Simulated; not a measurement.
TaS$_{2}$:
```xyz
6
Lattice="3.3407 0.0000 0.0000 -1.6704 2.8932 0.0000 0.0000 0.0000 13.9871" Properties=species:S:1:pos:R:3 pbc="T T T"
Ta     0.0000     1.9288     3.4968
Ta     1.6704     0.9644    10.4903
S      0.0000     1.9288     8.9275
S      1.6704     0.9644     1.9339
S      1.6704     0.9644     5.0597
S      0.0000     1.9288    12.0532
```

Relaxed with PBE.

**Question.** Which orbitals make up the states near the Fermi level at the PBE level (PAW)?

**Answer.** Within 0.5 eV of the Fermi level: Ta 5d 73 %, S 3p 21 %. Projections are on Löwdin-orthogonalised atomic valence shells; empty p or d shells of many metals are not among them.

**Question.** Tabulate the density of states.

**Answer.** States/eV per cell of 6 atoms, in 0.25 eV bins, energy from the Fermi level.

```tsv
E (eV)	total	S 3p	Ta 5d	S 3s
-7.85	0.00	0.00	0.00	0.00
-7.60	0.00	0.00	0.00	0.00
-7.35	0.00	0.00	0.00	0.00
-7.10	0.00	0.00	0.00	0.00
-6.85	0.00	0.00	0.00	0.00
-6.60	0.00	0.00	0.00	0.00
-6.35	0.00	0.00	0.00	0.00
-6.10	0.00	0.00	0.00	0.00
-5.85	0.00	0.00	0.00	0.00
-5.60	1.99	1.25	0.37	0.10
-5.35	3.25	1.98	0.70	0.16
-5.10	4.73	2.89	1.09	0.18
-4.85	5.88	3.50	1.75	0.18
-4.60	3.32	2.02	1.13	0.08
-4.35	3.21	2.29	0.78	0.08
-4.10	5.98	3.90	1.16	0.43
-3.85	7.55	4.94	1.68	0.52
-3.60	5.25	3.42	1.30	0.31
-3.35	2.27	1.54	0.57	0.08
-3.10	2.54	1.82	0.58	0.05
-2.85	10.81	7.72	2.77	0.11
-2.60	4.76	3.28	1.32	0.04
-2.35	4.15	2.69	1.34	0.02
-2.10	4.68	3.18	1.34	0.01
-1.85	5.19	3.64	1.38	0.02
-1.60	7.76	6.25	1.16	0.22
-1.35	7.11	6.19	0.65	0.15
-1.10	4.06	3.73	0.20	0.05
-0.85	1.50	1.43	0.03	0.01
-0.60	0.00	0.00	0.00	0.00
-0.35	2.29	0.52	1.56	0.02
-0.10	6.15	1.30	4.50	0.07
0.15	3.28	0.68	2.44	0.04
0.40	2.07	0.43	1.55	0.03
0.65	1.28	0.30	0.91	0.02
0.90	0.64	0.18	0.42	0.01
1.15	0.27	0.08	0.17	0.01
1.40	0.01	0.00	0.01	0.00
1.65	0.00	0.00	0.00	0.00
1.90	0.00	0.00	0.00	0.00
2.15	0.00	0.00	0.00	0.00
2.40	0.29	0.02	0.24	0.00
2.65	1.50	0.37	0.98	0.01
2.90	4.78	1.45	2.90	0.05
3.15	10.12	3.12	6.31	0.12
3.40	8.72	2.23	5.90	0.14
3.65	6.59	1.30	4.67	0.15
3.90	6.25	1.17	4.28	0.21
4.15	5.55	1.48	3.22	0.23
4.40	5.44	1.63	2.95	0.25
4.65	3.44	1.13	1.81	0.15
```

Space group P6_3/mmc. A made-up cell: these elements were put on the sites of a structure type; the Crystallography Open Database files this formula in space group No. 194, but the cells were not matched. It is not the phase usual at ambient conditions (space group No. 164). Symmetry was held in the PBE relaxation; its stability against distortions is not shown here. The run is not spin-polarised. The volume moved by 24 % from the start of the relaxation. A crystal of weakly bound layers computed without a dispersion correction: the cell and the soft elastic constants depend strongly on that. Scalar-relativistic: spin–orbit coupling is off unless named, which matters more the heavier the elements.

Potentials: the later of the program's two PAW sets.
